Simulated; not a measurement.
Q: Each is relaxed and computed with plane-wave PAW PBE. Which is the only one with a gap?
(A) ZrSi2, fluorite
(B) TaGe2, fluorite
(C) PbF2, fluorite
(D) HfGe2, fluorite

A: C, PbF2, fluorite. PbF2: gap 4.42 eV (indirect); TaGe2: metal; ZrSi2: metal; HfGe2: metal. Constructed cells (a structure type filled with these elements, in neither database checked): TaGe2, fluorite; ZrSi2, fluorite; HfGe2, fluorite. All cells were relaxed under the symmetry of their starts (and spin orders); stability against distortions was not tested throughout. Rows with no word on spin ran without spin polarisation. Scalar-relativistic: spin–orbit coupling is off unless named, which matters more the heavier the elements.

Potentials: the later of the program's two PAW sets.
